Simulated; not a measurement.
Phonons of a relaxed structure of Sc by density-functional perturbation theory (low response-accuracy setting, no LO–TO term) at Γ and zone-boundary points with q components 0 or ½ of the primitive reciprocal vectors. All values below come from r2SCAN (plane waves to 500 eV, PAW, scalar-relativistic). Γ-centred k-mesh 14×14×8, Fermi–Dirac smearing 0.05 eV. The values are rounded to 5 cm⁻¹; in metals and narrow-gap cells they move by 10 % and more with mesh and smearing.

```
CELL_PARAMETERS angstrom
      3.32899     0.00000     0.00000
     -1.66449     2.88299     0.00000
      0.00000     0.00000     5.19240
ATOMIC_POSITIONS crystal
  Sc 0.33333 0.66667 0.75000
  Sc 0.66667 0.33333 0.25000
```

Space group P6₃/mmc (No. 194), hcp (Mg type).

### Question
Is this structure dynamically stable at those wavevectors?

### Answer
No instability shows at these points (nothing beyond 15i cm⁻¹, the threshold used here). Other wavevectors were not sampled, so this does not prove stability.

### Question
Give the phonon wavenumbers.

### Answer
```csv
q,wavenumbers (cm⁻¹; i marks imaginary)
Γ,"0 (×3), 130 (×2), 235"
"M (½, 0, 0)","115, 135, 195, 210, 220, 230"
"A (0, 0, ½)","95 (×4), 160 (×2)"
"L (½, 0, ½)","115 (×2), 165 (×2), 200 (×2)"
```

No spin polarisation in the result.
